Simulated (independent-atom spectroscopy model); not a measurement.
Peak areas are calculated for a homogeneous solid (computed cross sections, dipole angular factors, TPP-2M paths, tabulated binding energies of the elements, no chemical shifts). The TPP-2M gap parameter is set to 0, which shortens the paths if the solid is an insulator. Listed are full shells bound by more than 14 eV, with kinetic energy above 150 eV and area above 1 % of the strongest (a doublet is listed only if both partners pass the cuts on binding and kinetic energy, and then whole if its stronger partner passes 1 %); Auger lines and the 2s levels of N, O and F are left out, and shallow levels are bands in real solids. Conditions: photon energy 1253.6 eV, 90° between source and analyser; density 8.19 g/cm³.

Q: Every element of the compound shows at least one peak. Which elements are present, and in what ratio?

```csv
binding energy (eV),relative intensity
26.3,7.8
49.9,2.8
153.6,100.0
284.2,5.2
293.2,32.1
333.5,13.8
414.2,11.9
```

In this model the signal per atom, relative to the largest, is 1.00 for the peak at 153.6, 0.103 for the peak at 284.2.

A: Dy₂C. Assignments: 26.3 Dy 5p, 49.9 Dy 5s, 153.6 Dy 4d, 284.2 C 1s, 293.2 Dy 4p3/2, 333.5 Dy 4p1/2, 414.2 Dy 4s. Intensity over signal per atom gives Dy 100.0/1.00 ≈ 100, C 5.2/0.103 ≈ 50, in the ratio 2 : 1.
